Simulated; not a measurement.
Consider the following.

Relaxed hypothetical Te (diamond):

```yaml
crystal:
  lattice:
    - [0.00000, 7.18529, 7.18529]
    - [3.59265, 0.00000, 3.59265]
    - [3.59265, 3.59265, 0.00000]
  atoms:
    - { symbol: Te, position: [0.12500, 0.25000, 0.25000] }
    - { symbol: Te, position: [0.62500, 0.25000, 0.25000] }
    - { symbol: Te, position: [0.00000, 0.00000, 0.00000] }
    - { symbol: Te, position: [0.50000, 0.00000, 0.00000] }
```

A phonon eigenvector at L = (0.5, 0.0, 0.0) is frozen into this cell: atom i moves by Q times the vector below, so Q is the largest atomic displacement, in Å. The cell is held. It is one choice among 2 degenerate patterns. (q is in reciprocal vectors of the primitive cell; the cell shown is doubled to hold the pattern.)

```json
[
 {"atom": "Te1", "x": "-0.285", "y": "0.520", "z": "-0.805"},
 {"atom": "Te2", "x": "0.285", "y": "-0.520", "z": "0.805"},
 {"atom": "Te3", "x": "0.285", "y": "-0.520", "z": "0.805"},
 {"atom": "Te4", "x": "-0.285", "y": "0.520", "z": "-0.805"}
]
```

All values below come from PBE (plane waves to 420 eV, PAW, scalar-relativistic). k mesh 11×11×11 (Γ-centred), Fermi-Dirac smearing 0.05 eV. E stands for the smeared free energy. With partly filled bands, energies and forces of such displacements shift with the k mesh and the smearing. Spin-orbit coupling is left out, though Te is heavy. Te was placed on the diamond prototype; in this space group it isn't among the measured cells at hand, so it is a hypothetical phase, unless it forms under other conditions. Te was relaxed with its symmetry unable to fall. ΔE is measured from the undisplaced structure.

The scan covers Q from -0.440 to 0.440 Å in 13 points.

Q: Is this a single well or a double well?

A: A double well: the undisplaced structure is a maximum between two minima.

Q: Which space group does the distorted structure have?

A: P-1 (No. 2), lowered from Fd-3m.

Q: By a smooth curve, how deep is the well, measured from the undisplaced structure?

A: 352 meV/cell, cell held fixed.

Q: What is the energy change at Q = 0.440 Å?

A: 657 meV/cell.

Q: What harmonic wavenumber does the curvature at Q = 0 give?

A: 117i cm⁻¹.

(A displaced cell: forces are minus the slopes of the energy, force constants its curvatures, and phonons follow from these.)
